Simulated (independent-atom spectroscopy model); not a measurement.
# X-ray reflectivity of Be / SiC

Simulated: specular X-ray reflectivity by Parratt recursion with Névot-Croce roughness and Henke factors; no beam divergence or background; θ is the grazing angle of incidence, not 2θ. Photon energy 17479.3 eV; layers from the top.

| layer | density (g/cm³) | thickness (nm) | roughness of its top (nm) |
| --- | --- | --- | --- |
| Be | 1.76 | 2.41 | 0.18 |
| SiC | 3.21 | substrate | 0.2 |

(θ (°), log₁₀ R): (0.100, 0.00), (0.150, -1.29), (0.200, -2.12), (0.250, -2.76), (0.300, -3.37), (0.350, -4.05), (0.400, -5.08), (0.450, -5.64), (0.500, -4.86), (0.550, -4.59), (0.600, -4.49), (0.650, -4.46), (0.700, -4.47), (0.750, -4.52), (0.800, -4.60), (0.850, -4.71), (0.900, -4.84), (0.950, -4.99), (1.000, -5.18), (1.050, -5.41), (1.100, -5.69), (1.150, -6.06), (1.200, -6.61), (1.250, -7.83), (1.300, -7.46), (1.350, -6.73), (1.400, -6.42), (1.450, -6.25), (1.500, -6.17), (1.550, -6.13), (1.600, -6.14), (1.650, -6.18), (1.700, -6.24), (1.750, -6.34), (1.800, -6.47), (1.850, -6.64), (1.900, -6.84), (1.950, -7.11), (2.000, -7.48), (2.050, -8.04)

The reflectivity stays below one half from 0.15° on. Away from its ends the grid shows 2 minima deeper than 0.02 in log₁₀ R, and log₁₀ R is -8.0 at 2.05°.
